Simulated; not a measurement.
Values for one crystal, relaxed and computed with PBE in a plane-wave PAW code; other levels are named.

Volume per atom: 10.69 Å³
Band gap: 0.94 eV (direct)
Formation energy from the elements (no fitted shifts): -1.35 eV/atom
Hole effective mass: 0.23, 5.4, 6.5 mₑ (principal values)
Electron effective mass: 0.19 mₑ (isotropic)
Conduction-band minimum: at Γ
Valence-band maximum: at Γ

Pick the material that matches.
A. AlN, Pm-3n (Al on 6d, N on 6c)
B. ZnIn2O4, I-4 (In on 2b, In on 2d, Zn on 2a, O on 8g)
C. BeSnN2, Pna2_1 (Sn on 4a, Be on 4a, N on 4a, N on 4a)
D. Ga3NO3, Ima2 (Pearson symbol oI28)

D, Ga3NO3, Ima2 (Pearson symbol oI28)

The start of the workflow was typed in or built on a structure type; neither database checked (COD, Materials Project) lists it. Its standing as an ambient phase is unchecked. The PBE relaxation kept the symmetry of its start; its stability against distortions is not shown here. The references are the lowest solids computed at this level, not always the standard phases (solids in place of the gases). Spin–orbit coupling is left out wherever it is not named.

Potentials: the earlier of the program's two PAW sets.
